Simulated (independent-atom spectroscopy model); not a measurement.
**X-ray reflectivity of ZrN / Ti / AlN / LiNbO₃ / Si**

Model calculation of the specular X-ray reflectivity by Parratt recursion with Névot-Croce roughness and Henke factors; no beam divergence or background; θ is the grazing angle of incidence, not 2θ. Photon energy 8047.8 eV; layers from the top.

```tsv
layer	density (g/cm³)	thickness (nm)	roughness of its top (nm)
ZrN	6.59	5.17	0.76
Ti	4.47	26.4	0.72
AlN	3.18	8.13	1
LiNbO₃	3.95	52.7	0.17
Si	2.33	substrate	0.92
```

```csv
θ (°),log₁₀ R
0.06,-0.01
0.07,-0.01
0.08,-0.01
0.09,-0.01
0.1,-0.01
0.11,-0.02
0.12,-0.02
0.13,-0.02
0.14,-0.02
0.15,-0.02
0.16,-0.03
0.17,-0.03
0.18,-0.03
0.19,-0.03
0.2,-0.04
0.21,-0.04
0.22,-0.04
0.23,-0.05
0.24,-0.06
0.25,-0.06
0.26,-0.07
0.27,-0.09
0.28,-0.12
0.29,-0.15
0.3,-0.20
0.31,-0.30
0.32,-0.45
0.33,-0.55
0.34,-0.64
0.35,-0.56
0.36,-0.59
0.37,-0.69
0.38,-0.73
0.39,-0.84
0.4,-1.05
0.41,-1.07
0.42,-1.02
0.43,-1.08
0.44,-1.11
0.45,-1.05
0.46,-1.07
0.47,-1.22
0.48,-1.33
0.49,-1.33
0.5,-1.40
0.51,-1.55
0.52,-1.60
0.53,-1.52
0.54,-1.53
0.55,-1.65
```

The reflectivity stays below one half from 0.32° on. Away from its ends the grid shows 4 minima deeper than 0.02 in log₁₀ R, and log₁₀ R is -1.7 at 0.55°.
